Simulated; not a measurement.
CaClF (space group P4/nmm)

```xyz
12
Lattice="7.5610 0.0000 0.0000 0.0000 3.7805 0.0000 0.0000 0.0000 6.6354" Properties=species:S:1:pos:R:3 pbc="T T T"
Ca     0.0000     1.8902     5.3325
Ca     3.7805     1.8902     5.3325
Ca     1.8902     0.0000     1.3028
Ca     5.6707     0.0000     1.3028
Cl     1.8902     0.0000     4.2645
Cl     5.6707     0.0000     4.2645
Cl     0.0000     1.8902     2.3709
Cl     3.7805     1.8902     2.3709
F      1.8902     1.8902     0.0000
F      5.6707     1.8902     0.0000
F      0.0000     0.0000     0.0000
F      3.7805     0.0000     0.0000
```

A phonon eigenvector at X = (0.5, 0.0, 0.0) is frozen into this cell: atom i moves by Q times the vector below, so Q is the largest atomic displacement, in Å. The cell is held. It is one choice among 2 degenerate patterns. (q is in reciprocal vectors of the primitive cell; the cell shown is doubled to hold the pattern.)

```csv
atom,x,y,z
Ca1,0.000,0.185,0.000
Ca2,0.000,-0.185,0.000
Ca3,0.000,-1.000,0.000
Ca4,0.000,1.000,0.000
Cl5,0.000,-0.802,0.000
Cl6,0.000,0.802,0.000
Cl7,0.000,0.148,0.000
Cl8,0.000,-0.148,0.000
F9,0.000,-0.642,0.000
F10,0.000,0.642,0.000
F11,0.000,0.118,0.000
F12,0.000,-0.118,0.000
```

Level of theory: LDA (plane waves to 420 eV, PAW, scalar-relativistic). k mesh 5×9×5 (Γ-centred), Fermi-Dirac smearing 0.05 eV. The energy includes the smearing's −TS. CaClF was relaxed with its symmetry unable to fall. ΔE is measured from the undisplaced structure.

```tsv
Q (Å)	ΔE (meV/cell)
-0.100	53.8
-0.067	23.9
-0.033	6.0
0.000	0.0
0.033	6.0
0.067	23.9
0.100	53.8
```

**Question.** Which DFPT wavenumber at X = (0.5, 0.0, 0.0) belongs to this mode?
A. 197 cm⁻¹
B. 265 cm⁻¹
C. 141 cm⁻¹
D. 301 cm⁻¹

**Answer.** C, 141 cm⁻¹. The curvature of the scan gives 141 cm⁻¹

(For displaced atoms, the force is minus the slope of the energy, and its curvature is a force constant, which sets phonon frequencies.)
